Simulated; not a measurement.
SiCO4:
```xyz
6
Lattice="-2.1779 2.1779 3.2755 2.1779 -2.1779 3.2755 2.1779 2.1779 -3.2755" Properties=species:S:1:pos:R:3 pbc="T T T"
Si     0.0000     0.0000     0.0000
C      0.0000     2.1779     1.6377
O      0.6324     1.2248     0.8625
O      1.5455     0.9531     4.1380
O     -0.9531     1.5455     2.4130
O      3.1311     0.6324    -0.8625
```

Relaxed with r²SCAN.

Question: Give charges and volumes of the independent atoms from Bader basins, r²SCAN in a plane-wave PAW code.

Answer: 

```json
[
 {"atom": "Si1", "Bader charge (e)": "+3.34", "Bader volume (Å³)": "2.8"},
 {"atom": "C2", "Bader charge (e)": "+2.30", "Bader volume (Å³)": "2.1"},
 {"atom": "O3", "Bader charge (e)": "-1.41", "Bader volume (Å³)": "14.3"}
]
```

Space group I-4. The start of the workflow was typed in or built on a structure type; neither database checked (COD, Materials Project) lists it. Its standing as an ambient phase is unchecked. The cell was relaxed with r²SCAN under the symmetry of its start; its stability against distortions is not shown here.

Potentials: the earlier of the program's two PAW sets. The files were generated under PBE; for other functionals the program regenerates the frozen cores, and for LDA and PBEsol the local potential too.
